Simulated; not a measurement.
InGaSbAs in space group Pmm2 (No. 25; In on 1a, As on 1b, Ga on 1d, Sb on 1c), PBEsol in a plane-wave PAW code, all energies at zero smearing, with the estimated change up to a 700 eV cutoff added, with one set of potentials and settings (totals compare only within such a set). Cell of 4 atoms (1 In, 1 As, 1 Ga, 1 Sb): -20490.417 eV.

```csv
element,reference phase,E (eV/atom)
In,"I4/mmm, 1 atoms in the cell",-5525.4724
As,"R-3m, 2 atoms in the cell",-4813.0298
Ga,"Cmce, 4 atoms in the cell",-3743.2073
Sb,"R-3m, 2 atoms in the cell",-6408.1643
```

Formation energy per atom, worked out: (-20490.417 − 1×(-5525.4724) − 1×(-4813.0298) − 1×(-3743.2073) − 1×(-6408.1643))/4 = -0.136 eV/atom (-13 kJ per mol of atoms), at 0 K, without zero-point energy or fitted corrections.

The start of the workflow was typed in or built on a structure type; neither database checked (COD, Materials Project) lists it. Its standing as an ambient phase is unchecked. The cell was relaxed with PBEsol under the symmetry of its start; whether a distortion lowers the energy is not shown. The references are the lowest solids computed at this level, not always the standard phases. Spin–orbit coupling is left out wherever it is not named.

Potentials: the earlier of the program's two PAW sets. The files were generated under PBE; for other functionals the program regenerates the frozen cores, and for LDA and PBEsol the local potential too.
